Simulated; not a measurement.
MgF$_{2}$:
```yaml
crystal:
  lattice:
    - [4.63847, 0.00000, 0.00000]
    - [0.00000, 4.64009, 0.00000]
    - [0.00000, 0.00000, 3.06237]
  atoms:
    - { symbol: Mg, position: [0.50000, 0.50000, 0.50000] }
    - { symbol: Mg, position: [0.00000, 0.00000, 0.00000] }
    - { symbol: F, position: [0.80325, 0.19643, 0.50000] }
    - { symbol: F, position: [0.19675, 0.80357, 0.50000] }
    - { symbol: F, position: [0.30325, 0.30357, 0.00000] }
    - { symbol: F, position: [0.69675, 0.69643, 0.00000] }
```

Relaxed with PBEsol. Special points in fractions of this cell's reciprocal vectors: Γ (0.000, 0.000, 0.000); X (0.500, 0.000, 0.000); S (0.500, 0.500, 0.000); Y (0.000, 0.500, 0.000); Z (0.000, 0.000, 0.500); U (0.500, 0.000, 0.500); R (0.500, 0.500, 0.500); T (0.000, 0.500, 0.500).

### Question
List the band energies nearest the valence-band maximum at these points for DFT-PBEsol with PAW potentials.

### Answer
In eV from the valence-band maximum; about four levels below and three above (degenerate sets whole), none deeper than 8.9 eV; points with the same levels are listed once.

| k | below | above |
|---|---|---|
| Γ | -0.73 -0.32 -0.32 0.00 | 6.89 12.01 12.01 |
| X | -0.98 -0.98 -0.38 -0.38 | 9.29 9.29 13.26 13.26 |
| S | -0.94 -0.94 -0.77 -0.77 | 10.99 10.99 11.07 11.07 |
| Z | -1.15 -1.15 -0.85 -0.85 | 11.61 11.61 14.69 14.69 |
| U | -0.73 -0.73 -0.66 -0.66 | 12.50 12.50 13.22 13.22 |
| R | -0.60 -0.60 -0.48 -0.48 | 13.07 13.07 13.09 13.09 |

Space group P4_2/mnm (rutile). The PBEsol relaxation kept the symmetry of its start. Point labels and valley counts follow the cell and symmetry of the run, lower than the named group.

Potentials: the later of the program's two PAW sets.
